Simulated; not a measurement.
Total density of states per atom from PBE (plane waves, PAW), in 0.25 eV bins, energy from the Fermi level:

```
E (eV) | states/eV/atom
    -7.85 | ##### 0.19
    -7.60 | ##### 0.21
    -7.35 | ##### 0.21
    -7.10 | ##### 0.20
    -6.85 | ##### 0.20
    -6.60 | ##### 0.22
    -6.35 | ######## 0.33
    -6.10 | ############# 0.49
    -5.85 | ########### 0.42
    -5.60 | ############## 0.54
    -5.35 | ############ 0.45
    -5.10 | ############# 0.50
    -4.85 | ############## 0.55
    -4.60 | ############### 0.59
    -4.35 | ################### 0.73
    -4.10 | ############################## 1.18
    -3.85 | ###################### 0.88
    -3.60 | ########### 0.44
    -3.35 | ######### 0.35
    -3.10 | ######## 0.32
    -2.85 | ###### 0.25
    -2.60 | #### 0.16
    -2.35 | #### 0.14
    -2.10 | ##### 0.21
    -1.85 | ########### 0.45
    -1.60 | ############### 0.57
    -1.35 | ############### 0.59
    -1.10 | ################# 0.68
    -0.85 | ################## 0.71
    -0.60 | ############ 0.49
    -0.35 | ########## 0.39
    -0.10 | ####### 0.27
     0.15 | ########## 0.37
     0.40 | ######### 0.34
     0.65 | ######## 0.32
     0.90 | ########## 0.40
     1.15 | ############ 0.46
     1.40 | ############### 0.57
     1.65 | ############## 0.56
     1.90 | ################# 0.67
     2.15 | ###################### 0.86
     2.40 | ################## 0.72
     2.65 | ############## 0.55
     2.90 | ############### 0.58
     3.15 | ######### 0.34
     3.40 | ########### 0.43
     3.65 | ######## 0.33
     3.90 | ######### 0.35
     4.15 | ########### 0.42
     4.40 | ########### 0.43
     4.65 | ######### 0.37
```

Which compound is it?
A. B, diamond
B. Si3Ge, P-4m2 (Si on 2g, Si on 1a, Ge on 1c)
C. SiB2Mo2, Cmmm (Si on 2a, Mo on 4j, B on 4i)
D. AlCrB, Cmcm (Al on 4c, B on 4c, Cr on 4c)

C, SiB2Mo2, Cmmm (Si on 2a, Mo on 4j, B on 4i). Within 0.5 eV of the Fermi level: Mo 4d 68 %, B 2p 11 %, Si 3s 8 %, Si 3p 7 %. Projections are on Löwdin-orthogonalised atomic valence shells; empty p or d shells of many metals are not among them.

The start of the workflow was typed in or built on a structure type; neither database checked (COD, Materials Project) lists it. Whether it is the stable phase at ambient conditions was not checked. The PBE relaxation kept the symmetry of its start; its stability against distortions is not shown here. The run is not spin-polarised. Scalar-relativistic: spin–orbit coupling is off unless named, which matters more the heavier the elements.

Potentials: the earlier of the program's two PAW sets.
